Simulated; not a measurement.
Clean, relaxed (001) surface of Mo2N, space group I4_1/amd (No. 141) (top face towards +c; atoms held fixed, by place in the list: 1, 2, 3):

```
CELL_PARAMETERS angstrom
4.25344 0.00000 0.00000
0.00000 4.25344 0.00000
0.00000 0.00000 21.18624
ATOMIC_POSITIONS crystal
Mo 0.00000 0.50000 0.40120
N 0.50000 0.50000 0.40525
Mo 0.50000 0.00000 0.40930
Mo 0.00000 0.00000 0.49539
N 0.00000 0.50000 0.49491
Mo 0.50000 0.50000 0.50425
Mo 0.50000 0.00000 0.58679
N 0.00000 0.00000 0.59966
Mo 0.00000 0.50000 0.58896
```

Computed with DFT PBE, scalar-relativistic, plane waves, PAW. Cutoff 420 eV; k points 7×7×1 on the computed 9-atom cell (Γ-centred); Gaussian smearing, width 0.10 eV; no spin polarisation. A dipole correction removes the field between periodic images along c.

I (atom) is adsorbed on the top face, one adsorbate per 18.1 Å², and relaxed from 2 starting sites (fractions of a and b). E_ads counts from the clean slab and the free adsorbate (spin-polarised where it has unpaired electrons); negative means bound. Heights count from the highest slab atom after relaxation. Δφ is the top face's. Δp counts per cell along +c. Bonded neighbours lie within 1.25 times the sum of covalent radii (1.35 for H) and, on that scale, within 12 % of the closest. With the adsorbate the cell is lengthened along c to keep the vacuum.

```
                         start ends at E_ads (eV) height (Å) shortest contact  Δφ (eV)  Δp (e·Å)
       top (N) at (0.00, 0.00) (0.00, 0.00), 4 bonded neighbours (Mo)       -1.88        2.59        I–N 2.79 Å    +1.44    -0.149
hollow (Mo-Mo) at (0.25, 0.25) (0.50, 0.41), 3 bonded neighbours (Mo)       -3.25        2.09       I–Mo 2.87 Å    -0.09    +0.009
```

Among the sites tried, the lowest end comes from the hollow (Mo-Mo) at (0.25, 0.25) start; other sites may lie lower.

Each end is the local minimum or symmetric point that its start leads to. The slab is only 4.2 Å thick, so the energies aren't converged with thickness.

Spin polarisation was left out, and a magnetic state may lie lower.

Wall times, where recorded: PBE relaxation (3 runs, 9 to 10 atoms), 1.9 to 7.2 min each on 2 threads; PBE cell relaxation (6 atoms), 4.3 min on one thread; PBE single point, 6.2 min on one thread. They ran on various Arm Neoverse and Intel Xeon processors (where recorded). Launch command of the longest: `dft run input.yaml --threads 2 --pin off --max-ram 5120MiB --backend cpu --events-out ev --progress --plain --runs-dir out`. The times give a sense of scale, and aren't a controlled comparison. Some hosts were shared with other jobs. The program was a development build.
